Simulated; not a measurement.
A run. Input:

Input:
```yaml
crystal:
  lattice:
    - [0.0, 1.7801442506, 1.7801442506]
    - [1.7801442506, 0.0, 1.7801442506]
    - [1.7801442506, 1.7801442506, 0.0]
  atoms:
    - { symbol: C, position: [0.0, 0.0, 0.0] }
    - { symbol: C, position: [0.25, 0.25, 0.25] }
kpoints:
  mp_grid: { grid: [13, 13, 13] }
hamiltonian:
  xc: r2scan
  pseudopotentials: { paw: { folder: ./paw }, kind: paw }
scf:
  occupations: { method: gaussian, width: 0.01 }
relax:
  f_tol: 0.002
  max_steps: 60
  cell: { stress_tol: 0.03 }
output: { eigenvalues: true }
```

Output (shortened):

```
Pseudopotential: C, paw, valence charge 4
Functional definition: r2SCAN
Crystal: 2 atoms, lattice volume = 11.282 Å³
Basis set: ecut = 500 eV, 283 PW (Γ), exchange–correlation on 80×80×80 points (64 copies of the dense FFT grid, shifted against one another)
Bands: 8, of which v1, the nominal top of the filled ones, is band 4 counted from 1 (3 counted from 0)
Symmetry: 48 space group operations
Space group: Fd-3m (ITA 227), of the structure as read, at distance tolerance 2.2e-5 Å
k-points: 84 of 2197
SCF iter   1: F=—  HF=-503.337190 eV  |F-HF|=—  |Δ(HF+E_count)|=         —  Δρ=1.37e-1  dr2=1.45e0  dr2_τ=4.78e-1  ethr=3.10e-3  ⟨swp⟩=5.1  Hψ=4595  notcnv=0
preconditioner: auto → none
SCF iter   2: F=—  HF=-503.107152 eV  |F-HF|=—  |Δ(HF+E_count)|=   2.30e-1  Δρ=5.89e-2  dr2=2.34e-1  dr2_τ=6.48e-3  ethr=3.10e-3  ⟨swp⟩=2.6  Hψ=1985  notcnv=0
SCF iter   3: F=—  HF=-503.106270 eV  |F-HF|=—  |Δ(HF+E_count)|=   8.82e-4  Δρ=5.94e-3  dr2=1.33e-3  dr2_τ=1.84e-4  ethr=2.93e-3  ⟨swp⟩=3.0  Hψ=1344  notcnv=0
SCF iter   4: F=—  HF=-503.106983 eV  |F-HF|=—  |Δ(HF+E_count)|=   7.13e-4  Δρ=6.08e-4  dr2=2.61e-5  dr2_τ=2.22e-6  ethr=1.66e-5  ⟨swp⟩=3.3  Hψ=1374  notcnv=0
SCF iter   5: F=—  HF=-503.106977 eV  |F-HF|=—  |Δ(HF+E_count)|=   5.62e-6  Δρ=1.71e-5  dr2=6.43e-9  dr2_τ=3.21e-9  ethr=1.25e-9  ⟨swp⟩=4.3  Hψ=4113  notcnv=0
SCF iter   6: F=-503.106977 eV  HF=-503.106977 eV  |F-HF|=6.19e-11  |Δ(HF+E_count)|=   1.62e-8  Δρ=1.23e-6  dr2=5.93e-11  dr2_τ=9.15e-12  ethr=8.04e-11  ⟨swp⟩=1.3  Hψ=2048  notcnv=0
SCF 1 converged in 6 iterations: F = -503.106977 eV  dr2 = 5.93e-11
relax step   1: F+E_penalty+E_count = -503.10697740 eV  Δ(F+E_penalty+E_count) = +0.000e0 eV  max|allowed force component| = 9.252e-18 eV/Å  Δτ_max = 0.0000 Å  P =  0.000 GPa  Ω = 11.282 Å³  (6 SCF iters, dr2 threshold 1.00e-7 eV, accepted)
Crystal: 2 atoms, lattice volume = 11.282 Å³
iter 1 solved again at ethr=7.28e-9 eV; its pass at ethr=3.10e-3 eV (dr2=5.82e-7 eV) is discarded
SCF iter   1: F=—  HF=-503.106977 eV  |F-HF|=—  |Δ(HF+E_count)|=         —  Δρ=1.19e-6  dr2=5.15e-11  dr2_τ=8.60e-12  ethr=7.28e-9  ⟨swp⟩=3.1  Hψ=6731  notcnv=0
preconditioner: auto → none
SCF iter   2: F=—  HF=-503.106977 eV  |F-HF|=—  |Δ(HF+E_count)|=  4.26e-10  Δρ=6.67e-7  dr2=1.61e-11  dr2_τ=1.26e-12  ethr=1.00e-12  ⟨swp⟩=2.6  Hψ=1074  notcnv=0
SCF iter   3: F=-503.106977 eV  HF=-503.106977 eV  |F-HF|=3.41e-13  |Δ(HF+E_count)|=  1.60e-11  Δρ=9.04e-8  dr2=7.42e-13  dr2_τ=7.84e-14  ethr=1.00e-12  ⟨swp⟩=5.2  Hψ=2408  notcnv=0
SCF 2 converged in 3 iterations: F = -503.106977 eV  dr2 = 7.42e-13
relax step   2: F+E_penalty+E_count = -503.10697740 eV  Δ(F+E_penalty+E_count) = -7.674e-12 eV  max|allowed force component| = 9.252e-18 eV/Å  Δτ_max = 0.0000 Å  P = -0.001 GPa  Ω = 11.282 Å³  stress off target by 5.01e-4 GPa  SCF on the basis re-selected at …
basis re-selected at this cell: Δ(F+E_penalty+E_count) = -7.674e-12 eV, ΔP =  0.000 GPa vs the last step
the relaxation is at rest under the 48 symmetry operations that the run kept from its start: a minimum is not shown …
SCF converged after 3 iterations
Stability not checked: this state was not tested for a lower state beside it, because too few of the mixer's solves of this state at the end of the SCF gave a …
Free energy (F): -503.106977 eV
Harris-Foulkes:  -503.106977 eV  (|F-HF|=3.41e-13)
Internal energy: -503.106977 eV  (E = F + TS)
E sigma→0 (E₀):  -503.106977 eV
Fermi energy:    15.605905 eV
--- Per-component energies (eV) ---
  E_band       = 30.995713
  E_kinetic    = 180.008080
  E_local      = -109.022384  (includes V_loc(G=0)·N_el)
  E_nonlocal   = 45.144272
  E_hartree    = 26.319305
  E_xc         = -93.972138
  E_vxc        = -129.195249  (∫ρ·V_xc dr)
  E_paw        = -202.942676  (= ΣΔE_a)
  E_vpaw       = -15.363819  (= ΣTr[D̂ρ^β])
  E_aug_tail   = 0.000006  (compensation charges beyond the density's cutoff)
  E_vtau       = 6.786204  (kinetic-family band-sum trace: ∫τ·v_τ [+ j·A + Jᵃ·Aᵃ] dr)
  E_ewald      = -348.591894
  E_core_change = -0.049548  (= ΣΔE_core)
  E_smearing   =  0.000000  (= −TS)
  E_closure    =  0.000000  (closes the sum)
  Σ components = -503.106977   (vs F -503.106977, Δ=0.00e0)
  [band-id]    e_kinetic+e_local+e_nonlocal+2·e_hartree+e_vxc+e_vpaw+e_augmentation_tail+e_vtau = 30.995721   (vs E_band 30.995713, Δ=7.40e-6)
--- Forces (eV/Å), atoms counted from 1 ---
  atom   1  C      0.00000000     0.00000000     0.00000000
  atom   2  C      0.00000000     0.00000000     0.00000000
  max |Σ_I F_I| component: 3.70e-17 eV/Å
--- Stress (GPa, compression-positive) ---
       -0.000501       0.000000       0.000000
        0.000000      -0.000501       0.000000
        0.000000       0.000000      -0.000501
  P = ⅓ Tr σ = -0.0005 GPa (-0.005 kbar)
--- Band table (eV; the first three rows and the last of 84) ---
  k-point 0: bands = ["-9.3375", "13.4178", "13.4178", "13.4178", "19.3111", "19.3111", "19.3111", "27.2749"]
  k-point 1: bands = ["-9.1657", "12.2738", "13.1198", "13.1198", "19.7017", "19.7017", "19.9840", "27.4495"]
  k-point 2: bands = ["-8.6524", "9.8539", "12.4486", "12.4486", "20.5855", "20.5855", "21.0552", "27.9586"]
  k-point 83: bands = ["-0.2573", "1.2751", "4.3243", "5.3486", "24.2614", "24.3092", "26.1321", "27.5905"]
--- Relaxed structure (1 steps of the walk, 1 accepted, 1 SCFs on fresh bases) ---
  F+E_penalty+E_count = -503.10697740 eV   max|allowed force component| = 9.252e-18 eV/Å   (the final SCF, on the basis selected at the relaxed cell)
  cell:  # Å, volume = 11.2822 Å³
    - [0.0, 1.7801442506, 1.7801442506]
    - [1.7801442506, 0.0, 1.7801442506]
    - [1.7801442506, 1.7801442506, 0.0]
  atoms:
    - { symbol: C, position: [0.0, 0.0, 0.0] }
    - { symbol: C, position: [0.25, 0.25, 0.25] }
```

Cost: around 3 core-seconds (rough) on shared cores.

The r²SCAN relaxation kept the symmetry of its start.

Potentials: the earlier of the program's two PAW sets. The files were generated under PBE; for other functionals the program regenerates the frozen cores, and for LDA and PBEsol the local potential too.

The program is a plane-wave DFT code.
